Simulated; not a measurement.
**Question.** Name crystals whose computed values (DFT-r²SCAN with PAW potentials) fall in these windows: Θ_D (K) 560 to 760; G_Hill (GPa) 92 to 130.

**Answer.** 

```json
[
 {"crystal": "GaN, wurtzite", "Θ_D (K)": "636", "G_Hill (GPa)": "114"},
 {"crystal": "NiO, nearly rock salt", "Θ_D (K)": "612", "G_Hill (GPa)": "101"},
 {"crystal": "SrVO3, cubic perovskite", "Θ_D (K)": "668", "G_Hill (GPa)": "112"}
]
```
Others may fit too.

Spin orders computed, not proven ground states: NiO, nearly rock salt antiferromagnetic; SrVO3, cubic perovskite ferromagnetic. All cells were relaxed under the symmetry of their starts (and spin orders); stability against distortions was not tested throughout. No Hubbard U is applied. Scalar-relativistic: spin–orbit coupling is off unless named, which matters more the heavier the elements.

Potentials: the later of the program's two PAW sets.
